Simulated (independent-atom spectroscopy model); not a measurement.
Simulated without chemical shifts from Dirac-Slater cross sections, dipole angular factors and TPP-2M paths; analyser transmission is flat. The TPP-2M gap parameter is set to 0, which shortens the paths if the solid is an insulator. Listed are full shells bound by more than 14 eV, with kinetic energy above 150 eV and area above 1 % of the strongest (a doublet is listed only if both partners pass the cuts on binding and kinetic energy, and then whole if its stronger partner passes 1 %); Auger lines and the 2s levels of N, O and F are left out, and shallow levels are bands in real solids. Conditions: photon energy 1253.6 eV, 45° between source and analyser; density 5.076 g/cm³.

**Question.** Which composition gives this spectrum?

```csv
binding energy (eV),relative intensity
23.1,4.2
24.4,2.1
43.8,2.0
66.2,21.4
68.0,11.1
72.6,14.6
110.8,10.8
117.8,14.7
155.8,28.7
157.7,19.7
298.8,27.2
310.6,13.8
392.0,9.5
852.7,100.0
870.0,50.1
1008.6,20.8
```

In this model the signal per atom, relative to the largest, is 0.575 for the peak at 155.8, 1.00 for the peak at 852.7, 0.0977 for the peak at 117.8.

A. Y₂AlNi₂
B. Y₃Al₂Ni₆
C. YAl₃Ni₂
D. YAlNi

**Answer.** C. Assignments: 23.1 Y 4p3/2, 24.4 Y 4p1/2, 43.8 Y 4s, 66.2 Ni 3p3/2, 68.0 Ni 3p1/2, 72.6 Al 2p, 110.8 Ni 3s, 117.8 Al 2s, 155.8 Y 3d5/2, 157.7 Y 3d3/2, 298.8 Y 3p3/2, 310.6 Y 3p1/2, 392.0 Y 3s, 852.7 Ni 2p3/2, 870.0 Ni 2p1/2, 1008.6 Ni 2s. Intensity over signal per atom gives Y 28.7/0.575 ≈ 50, Ni 100.0/1.00 ≈ 100, Al 14.7/0.0977 ≈ 150, in the ratio 1 : 2 : 3.
